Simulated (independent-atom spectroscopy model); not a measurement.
Computed as the mass-weighted sum of elemental attenuation coefficients from the Elam tables. Densities come from database cells, mostly DFT-relaxed, and some compounds are hypothetical. Photon energy 10 keV.

Problem. Order these materials by narrow-beam half-value layer (mm), smallest first.
A. Ba₃FeRu₂O₉ (6.535 g/cm³)
B. Na₂AsPCO₇ (2.765 g/cm³)
C. Li₆RuN₄ (3.006 g/cm³)
D. As (5.832 g/cm³)
E. Mg₂Tl (6.066 g/cm³)

Solution. A (0.00808), E (0.0108), D (0.0289), C (0.0452), B (0.120).
